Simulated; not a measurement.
TiPbO3 (cubic perovskite): values from a third-order Birch-Murnaghan fit to a volume scan beside measured ones. Computed values: PBEsol (plane waves to 420 eV, PAW, scalar-relativistic). Spin-orbit coupling is left out, though Pb is heavy. This is a high-temperature form of TiPbO3. TiPbO3 is run without spin polarisation. TiPbO3 was relaxed with its symmetry unable to fall.

```json
[
 {"quantity": "Lattice constant a (Å)", "reference": "3.93", "kind": "measured at or taken to low temperature", "PBEsol": "3.919", "difference": "-0.3 %"}
]
```

For the lattice constant a it lies within 0.3 % of the reference.

References as given in: D. I. Bilc, R. Orlando, R. Shaltaf et al., Physical Review B (2008), arXiv:0805.0753.

(A scan under strain: stresses follow from slopes of the energy per volume, elastic moduli from its curvatures.)
